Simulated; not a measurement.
An input:

Input:
```yaml
crystal:
  lattice:
    - [0.0, 2.46502, 2.46502]
    - [2.46502, 0.0, 2.46502]
    - [2.46502, 2.46502, 0.0]
  atoms:
    - { symbol: Pt, position: [0.0, 0.0, 0.0] }
    - { symbol: Al, position: [0.5, 0.5, 0.5] }
kpoints:
  mp_grid: { grid: [12, 12, 12] }
basis: { xc_grid: 2 }
hamiltonian:
  xc: pbesol
  pseudopotentials: { kind: paw }
scf:
  occupations: { method: gaussian, width: 0.1 }
relax:
  f_tol: 0.02
  max_steps: 150
  cell: {}
output: { eigenvalues: true }
```

Q: How many symmetry operations and irreducible k-points will the run report?

A: 48 operations, 72 of 1728 k-points.

Q: With a cutoff of 420 eV, how many plane waves at Γ?

A: 561.

It took roughly 12 core-seconds on shared server cores.

Space group Fm-3m (rock salt). The start of the workflow was typed in or built on a structure type; neither database checked (COD, Materials Project) lists it. Its standing as an ambient phase is unchecked. The PBEsol relaxation kept the symmetry of its start; its stability against distortions is not shown here. No spin polarisation was allowed. Spin–orbit coupling is left out wherever it is not named.

Potentials: the later of the program's two PAW sets.

The program is a plane-wave DFT code.
